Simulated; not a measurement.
NaF (rock salt), conventional cell a = 4.701 Å, b = 4.701 Å, c = 4.701 Å, α = 90.00°, β = 90.00°, γ = 90.00°. The calculation uses the primitive cell of 2 atoms, to which meshes and values per cell refer.

Trigonal deformation path: ratio = (stretch along [111]) / (stretch normal to [111]), with the cubic cell at 1. The volume and, as far as symmetry lets them, the atoms relax at each ratio.

The numbers are results of PBE (plane waves to 420 eV, PAW, scalar-relativistic), not measurements. E is the zero-smearing estimate. Stress and pressure are positive under compression. Meshes differ from point to point; differences under 1 meV/atom mean nothing. k meshes: 11×11×11, 12×12×12, 13×13×13. σ∥ − σ⊥ is the stress along the axis minus that across it. NaF was relaxed with its symmetry unable to fall. The relaxed volume of NaF is well above the measured one; the method has no dispersion term. ΔE is measured from the cubic cell at ratio 1.

### Question
What ΔE (eV/atom) and σ∥ − σ⊥ (GPa) does the calculation give at ratio = 0.440, 0.497, 0.611, 0.783, 1.069?

### Answer
```json
[
 {"ratio": "0.440", "ΔE (eV/atom)": "0.163", "σ∥ − σ⊥ (GPa)": "2.3"},
 {"ratio": "0.497", "ΔE (eV/atom)": "0.159", "σ∥ − σ⊥ (GPa)": "0.0"},
 {"ratio": "0.611", "ΔE (eV/atom)": "0.143", "σ∥ − σ⊥ (GPa)": "4.0"},
 {"ratio": "0.783", "ΔE (eV/atom)": "0.061", "σ∥ − σ⊥ (GPa)": "7.3"},
 {"ratio": "1.069", "ΔE (eV/atom)": "0.007", "σ∥ − σ⊥ (GPa)": "-4.0"}
]
```

(A scan under strain: stresses follow from slopes of the energy per volume, elastic moduli from its curvatures.)
